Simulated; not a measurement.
Data:

NaCl:
```yaml
crystal:
  lattice:
    - [3.46065, 0.00000, 0.00000]
    - [0.00000, 3.46065, 0.00000]
    - [0.00000, 0.00000, 3.46065]
  atoms:
    - { symbol: Na, position: [0.00000, 0.00000, 0.00000] }
    - { symbol: Cl, position: [0.50000, 0.50000, 0.50000] }
```

This is the r²SCAN-relaxed structure.

Problem. All from DFT-r²SCAN with PAW potentials, unless another level is named. Predict the Bader charges.

Solution. Na +0.89, Cl -0.89 e.

Problem. Next, the electronic dielectric constant ε∞ (DFPT)?

Solution. 2.58.

Problem. Next, the static dielectric constant ε0 (ions relaxed, cell fixed)?

Solution. 14.8.

Space group Pm-3m (CsCl type). This is a known high-pressure phase of the composition, computed here at zero pressure and temperature. The cell was relaxed with r²SCAN under the symmetry of its start. At this level the phase is dynamically unstable (imaginary phonons).

Potentials: the later of the program's two PAW sets.
